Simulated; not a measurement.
## Is this InGaP2 stable against decomposition?

The calculation used DFT PBE, scalar-relativistic, plane waves, PAW. Settings: cutoff 420 eV, Γ-centred meshes spaced at most about 0.3 Å⁻¹, and about 0.25 Å⁻¹ or finer for metals (2π included), Gaussian smearing. No spin polarisation.

The zero of energy is the elements' standard structures at the same level; no fitted shifts are applied. The references include black phosphorus.

These are static total energies at zero pressure. The reference form of P is held partly by dispersion forces, which this level lacks.

The competitors are the elements and 6 reference phases of this chemical system (from databases or known types: GaP, In3Ga, InGa, InGaP2, InP, InP3), relaxed at the same level; other known phases may be missing.

The candidate was reached from: random cell.

```
CELL_PARAMETERS angstrom
2.85322 0.00000 0.00000
-1.42661 2.47096 0.00000
0.00000 0.00000 10.65512
ATOMIC_POSITIONS crystal
In 0.00000 0.00000 0.00000
Ga 0.00000 0.00000 0.50000
P 0.00000 0.00000 0.73844
P 0.00000 0.00000 0.26156
```

Question: Where does it stand against these competitors?

Answer: Not stable. Its formation energy is 0.334 eV/atom. The lowest competing mixture at this composition is this:

```json
{"phase": "GaP", "space group": "F-43m (No. 216)", "source": "Materials Project", "share of atoms": "0.5000", "ΔE_f (eV/atom)": "-0.432"}
{"phase": "InP", "space group": "F-43m (No. 216)", "source": "Materials Project", "share of atoms": "0.5000", "ΔE_f (eV/atom)": "-0.245"}
```

The mixture lies at -0.339 eV/atom, and the candidate lies 0.67 eV/atom above it. The candidate matches no cell in the subsets of the Crystallography Open Database and the Materials Project at hand. A phase this far over the hull is unlikely to be made.
